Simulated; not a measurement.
Monolayer CrGe2N4 (MA2Z4 (prismatic core, outer Z over the empty site)-type, P-6m2 in the vacuum cell, 7 atoms) under equal strain ε along x and y, atoms relaxed, the unnamed program at the PBE level (PAW). Strained cells keep size and symmetry, so buckling is not allowed; words on stability below refer to the unstrained layer.

| ε (%) | tension xx (N/m) |
|---|---|
| -4 | -25.06 |
| -2 | -11.64 |
| 0 | -0.01 |
| 2 | 9.90 |
| 4 | ? |

Question: Fit the shown tensions and predict the withheld one.

Answer: A parabola gives σ = 0.00 + 538.7ε + (-2194)ε² N/m, whose slope estimates C11 + C12. At ε = 0.04 that is 18.04 N/m. The run itself gave 18.20 N/m.

The layer was typed in or built on a layer type; whether it exists free-standing was not checked. Symmetry was held in the PBE relaxation; its stability against distortions is not shown here. The workflow began spin-polarised and lost its moments. The cell computed holds one magnetic atom, so no antiferromagnetic order was within reach.

Potentials: the later of the program's two PAW sets.
